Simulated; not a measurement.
An input (plane waves, PAW) for zincblende-structured AcC that has something wrong with it:

```yaml
crystal:
  lattice:
    - [0.0, 2.9993466854, 2.9993466854]
    - [2.9993466854, 0.0, 2.9993466854]
    - [2.9993466854, 2.9993466854, 0.0]
  atoms:
    - { symbol: Ac, position: [0.0, 0.0, 0.0] }
    - { symbol: C, position: [0.25, 0.25, 0.25] }
basis:
  ecutwfc: "30 meV"
  ecutrho_ratio: 5
kpoints:
  mp_grid: { grid: [10, 10, 10] }
hamiltonian:
  xc: pbe
scf:
  occupations: { method: gaussian, width: 0.05 }
  max_iter: 80
output:
  forces: true
  stress: true
magnetization:
  noncollinear: true
  spin_orbit: true
```

Launched as:
```sh
dft run input.yaml --threads 4 --pin off --max-ram 6144MiB --backend cpu --events-out ev --progress --plain --runs-dir out
```

Problem. What is wrong with it?

Solution. A cutoff in the wrong unit. Against the sound input: basis.ecutwfc: 600 → "30 meV" (the cap on iterations is only a precaution).

What the program printed:

```
Error: inconsistent input (basis.ecutwfc, kpoints): the smallest per-k basis holds n_pw = 0 plane waves (k-point 1, counted from 0 among those solved) but the deck needs at least 26 band(s) per channel, and no run solves more bands than the smallest per-k basis has plane waves; raise basis.ecutwfc until the smallest per-k basis, which caps the automatic band count, holds at least 26 plane waves
```

The input was refused before any iteration. It ran for 0.37 s on 4 threads of Arm Neoverse V1 (shared host), peak memory 0.09 GiB. The run before the change (PBE with spin–orbit coupling, 600 eV, 10×10×10 mesh) gave:

```tsv
run	P (GPa)	gap on the mesh (eV)	cell moment (μB)	largest force component (eV/Å)
sound	0.0	metal	0.00 (no moment typed)	0.000
```

This is a trial structure made by placing the elements on a prototype's sites, so it needn't be the stable form.
